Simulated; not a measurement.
Monolayer Pd (flat triangular-type, P6/mmm in the vacuum cell, 1 atoms) under equal strain ε along x and y, atoms relaxed, PBE in a plane-wave PAW code. Strained cells keep size and symmetry, so buckling is not allowed; words on stability below refer to the unstrained layer.

```
ε (%)  tension xx (N/m)
-----  ----------------
-4                    ?
-2                -3.07
0                  0.00
2                  2.25
4                  3.88
```

Fit the shown tensions and predict the withheld one.

A parabola gives σ = -0.03 + 133.5ε + (-900)ε² N/m, whose slope estimates C11 + C12. At ε = -0.04 that is -6.81 N/m. The run itself gave -7.18 N/m.

The layer was typed in or built on a layer type; whether it exists free-standing was not checked. It is flat by the symmetry kept. The PBE relaxation kept the symmetry of its start; whether a distortion lowers the energy is not shown. The runs at each strain were made without spin polarisation, so whether stretching brings magnetism was not tested.

Potentials: the later of the program's two PAW sets.
